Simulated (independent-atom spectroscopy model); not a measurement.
**Photoelectron survey of Dy₃AlC**

Material: Dy₃AlC, density 7.568 g/cm³ (from a DFT-relaxed cell). Simulated survey. Each area is atoms × Dirac-Hartree-Slater cross section × dipole angular factor (unpolarised light) × TPP-2M mean free path, with flat transmission and tabulated elemental binding energies, so there are no chemical shifts. The TPP-2M gap parameter is set to 0, which shortens the paths if the solid is an insulator. At this photon energy non-dipole terms are ignored and TPP-2M is extrapolated. Listed are full shells bound by more than 14 eV, with kinetic energy above 150 eV and area above 1 % of the strongest (a doublet is listed only if both partners pass the cuts on binding and kinetic energy, and then whole if its stronger partner passes 1 %); Auger lines and the 2s levels of N, O and F are left out, and shallow levels are bands in real solids.

Input settings:

```yaml
task: "xps"
elements: ["Dy", "Al", "C"]
counts: [3, 1, 1]
density: 7.568   # g/cm^3
photon_energy: 9251.7   # eV
source_analyser_angle: 45   # deg
valence_electrons: 34
tpp_gap_parameter: 0.0   # eV
```

Conditions: photon energy 9251.7 eV, 45° between source and analyser.

| binding energy (eV) | assignment | relative intensity |
| --- | --- | --- |
| 26.3 | Dy 5p | 3.1 |
| 49.9 | Dy 5s | 1.5 |
| 153.6 | Dy 4d | 11.6 |
| 293.2 | Dy 4p3/2 | 14.3 |
| 333.5 | Dy 4p1/2 | 8.7 |
| 414.2 | Dy 4s | 8.6 |
| 1292.0 | Dy 3d5/2 | 30.8 |
| 1333.0 | Dy 3d3/2 | 22.7 |
| 1559.0 | Al 1s | 4.2 |
| 1676.0 | Dy 3p3/2 | 58.0 |
| 1842.0 | Dy 3p1/2 | 34.1 |
| 2047.0 | Dy 3s | 29.4 |
| 7790.0 | Dy 2p3/2 | 100.0 |
| 8581.0 | Dy 2p1/2 | 34.2 |
| 9046.0 | Dy 2s | 8.4 |

No peak is listed for C: its lines are not excited, lie outside the range or fall under the cut.
